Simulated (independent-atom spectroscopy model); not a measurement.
Ion backscattering of Sr₂NdMn₃O₉

Material: Sr₂NdMn₃O₉, density 5.903 g/cm³ (from a DFT-relaxed cell). Calculated for a thin film: kinematic factor at the mean atomic weight, Rutherford cross section in the laboratory frame with L'Ecuyer screening, area = atoms × cross section. Energy loss, isotope splitting and nuclear resonances are left out, resolution is ideal, and atoms about as light as the ion give no peak.

Input settings:

```yaml
task: "rbs"
elements: ["Sr", "Nd", "Mn", "O"]
counts: [2, 1, 3, 9]
density: 5.903   # g/cm^3
ion: "He"
ion_energy: 1.0   # MeV
scattering_angle: 165   # deg
```

Conditions: 1 MeV ⁴He ions, scattering angle 165°.

```
energy (keV)  assignment  relative intensity  kinematic factor  cross section (b/sr)
         366           O                14.5            0.3659                 0.302
         751          Mn                52.5            0.7505                  3.29
         835          Sr                80.9            0.8355                  7.61
         897          Nd               100.0            0.8966                  18.8
```

Q: How do the shares of the listed intensity compare with the atomic fractions?

A: Nd: 40.4 % of the intensity, 6.7 % of the atoms; Sr: 32.6 % of the intensity, 13.3 % of the atoms; Mn: 21.2 % of the intensity, 20.0 % of the atoms; O: 5.8 % of the intensity, 60.0 % of the atoms. The Rutherford cross section grows roughly as Z².
